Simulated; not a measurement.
The relaxed structure here is a generated cell of AlP: the first start was made by placing the elements on the sites of a structure type, and the end was not matched to a known phase here, so it may be hypothetical. Known forms of AlP include space group No. 216.

One stationary structure of AlP. Computed with PBEsol (plane waves to 420 eV, PAW, scalar-relativistic).

```
CELL_PARAMETERS angstrom
      5.05876    -2.70445     0.00000
      5.05876     2.70445     0.00000
      0.00000     0.00000     5.35011
ATOMIC_POSITIONS crystal
  Al 0.00000 0.50000 0.50000
  Al 0.00000 0.50000 0.00000
  Al 0.50000 0.00000 0.50000
  Al 0.50000 0.00000 0.00000
  P  0.70015 0.29985 0.54150
  P  0.70015 0.29985 0.95850
  P  0.29985 0.70015 0.45850
  P  0.29985 0.70015 0.04150
```

Q: Find the space group and the Wyckoff positions (tolerance 0.01 Å).

A: Space group Cmcm (No. 63); a = 10.1175 Å, b = 5.4089 Å, c = 5.3501 Å, α = 90.00°, β = 90.00°, γ = 90.00°

```tsv
atom	site	symmetry	x	y	z
Al	8d	-1	0.2500	0.2500	0.0000
P	8f	m..	0.0000	0.2998	0.0415
```

Q: Give the shortest distances between elements (the closest pairs, up to four, under 3.6 Å).

A: P–P 2.21 Å; Al–P 2.55 Å; Al–Al 2.68 Å.

- Volume per atom = 18.30 Å³
- Band gap = zero (metallic)
- Density of states at the Fermi level = about 0.29 states/eV/atom (0.05 eV Fermi–Dirac broadening, 10×10×9 k-mesh)

No spin polarisation in the result.

The run could not lose the symmetry of its start, so the end can be a saddle point.

It was reached from a disturbed copy of a Cmmm (No. 65) cell, against which it lies -0.05 eV/atom.
